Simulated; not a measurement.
**Two-dimensional ZrGe$_{2}$P$_{4}$, first-principles data**

ZrGe2P4:
```yaml
crystal:
  lattice:
    - [3.71232, 0.00000, 0.00000]
    - [-1.85616, 3.21496, 0.00000]
    - [0.00000, 0.00000, 46.00000]
  atoms:
    - { symbol: P, position: [0.33333, 0.66667, 0.39448] }
    - { symbol: Ge, position: [0.66667, 0.33333, 0.41684] }
    - { symbol: P, position: [0.66667, 0.33333, 0.46712] }
    - { symbol: Zr, position: [0.00000, 0.00000, 0.50000] }
    - { symbol: P, position: [0.33333, 0.66667, 0.53288] }
    - { symbol: Ge, position: [0.33333, 0.66667, 0.58316] }
    - { symbol: P, position: [0.66667, 0.33333, 0.60552] }
```
The layer is periodic in x and y and isolated along z.

Method: the unnamed program at the PBE level (PAW). Lattice and atoms are relaxed at this level; other levels are named.

Structure:

```json
{
  "In-plane lattice": "a = 3.712 Å",
  "distance_between_the_outermost_nuclei": "9.71 Å"
}
```

Electronic structure:

```json
{
  "electronic_character": "metallic",
  "work_function": "5.01 eV",
  "Gap with spin–orbit coupling": "none"
}
```

Phonons:

```json
{
 "highest_zone_centre_frequency": "423 cm^-1",
 "Dynamical stability at Γ": "no clearly imaginary mode"
}
```

Space group P-3m1 (MA2Z4 (octahedral core, outer Z over the far inner Z)-type). The layer was typed in or built on a layer type; whether it exists free-standing was not checked. Symmetry was held in the PBE relaxation. The run is not spin-polarised. As this level gives no gap, phonon frequencies hold no LO–TO term and depend on the k-mesh and smearing (Fermi–Dirac, 0.1 eV here). Spin–orbit coupling is left out wherever it is not named.

Potentials: the later of the program's two PAW sets.
